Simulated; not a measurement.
## Calculated with an electronic-structure code: BW2, relaxation

Run with:

```bash
dft run input.yaml --threads 2 --pin off --max-ram 2560MiB --backend cpu --events-out ev --progress --plain --runs-dir out
```

The input file (plane waves):

```yaml
crystal:
  lattice:
    - [-2.813686, 2.813686, 2.403832]
    - [2.813686, -2.813686, 2.403832]
    - [2.813686, 2.813686, -2.403832]
  atoms:
    - { symbol: W, position: [0.6697, 0.1697, 0.8394] }
    - { symbol: W, position: [0.1697, 0.3303, 0.5] }
    - { symbol: W, position: [0.3303, 0.8303, 0.1606] }
    - { symbol: W, position: [0.8303, 0.6697, 0.5] }
    - { symbol: B, position: [0.25, 0.25, 0.0] }
    - { symbol: B, position: [0.75, 0.75, 0.0] }
  symmetry: { tolerance: 0.0003 }
kpoints:
  mp_grid: { grid: [7, 7, 7], shift: [0, 0, 0] }
magnetization:
  spin_polarized: false
scf:
  occupations: { method: gaussian, width: 0.0655 }
  lower_state_search: "off"
hamiltonian:
  pseudopotentials: { kind: paw }
  xc: r2scan
basis:
  ecutwfc: 500
  fft_grid_basis: typed
relax:
  max_steps: 60
output:
  forces: true
  stress: true
  eigenvalues: true
  bader: true
  populations: true
  elf: true
  write_potential: true
  volumetric_format: npy
  dos:
    e_range: [-12, 8]
    de: 0.05
    projected: { site_lists: { B: [B], W: [W] } }
checkpoint:
  read: saved_state
```

Origin of the cell: a known structure type with other elements, at an estimated volume, so it need not be a known compound.

The saved state is a converged single point of the same cell.

Steps:

```
step  ΔF (meV/atom)  max force component (eV/Å)  SCF iterations  step was
   1            0.0                       0.033               5  accepted
   2            0.0                       0.041               6  rejected
   3            0.0                       0.001               5  accepted
```

Step 1, with forces in eV/Å:

```xyz
6
Lattice="-2.814 2.814 2.404 2.814 -2.814 2.404 2.814 2.814 -2.404" Properties=species:S:1:pos:R:3:forces:R:3 pbc="T T T" step=1
W     0.955    3.769    0.000    0.033    0.033    0.000
W     1.859    0.955    0.000   -0.033    0.033    0.000
W     1.859   -0.955    2.404   -0.033   -0.033    0.000
W     0.955    1.859    2.404    0.033   -0.033    0.000
B     0.000    0.000    1.202    0.000    0.000    0.000
B     0.000    0.000    3.606    0.000    0.000    0.000
```

Step 3, with forces in eV/Å:

```xyz
6
Lattice="-2.814 2.814 2.404 2.814 -2.814 2.404 2.814 2.814 -2.404" Properties=species:S:1:pos:R:3:forces:R:3 pbc="T T T" step=3
W     0.956    3.770    0.000    0.001    0.001    0.000
W     1.857    0.956    0.000   -0.001    0.001    0.000
W     1.857   -0.956    2.404   -0.001   -0.001    0.000
W     0.956    1.857    2.404    0.001   -0.001    0.000
B     0.000    0.000    1.202    0.000    0.000    0.000
B     0.000    0.000    3.606    0.000    0.000    0.000
```

* Free energy lowered by: 0.0 meV/atom
* Final pressure: -11.06 GPa
* Relaxation steps listed: 3

Caveats: no moments, though an odd count or open d shells may carry them; no spin-orbit coupling, though heavy elements are present; the SCF threshold is looser than advised for a stress; the relaxation held the start's symmetry, so the end may be a saddle point.

Time: 130 s of wall time on 2 CPU thread(s) of a shared host, from a saved density.
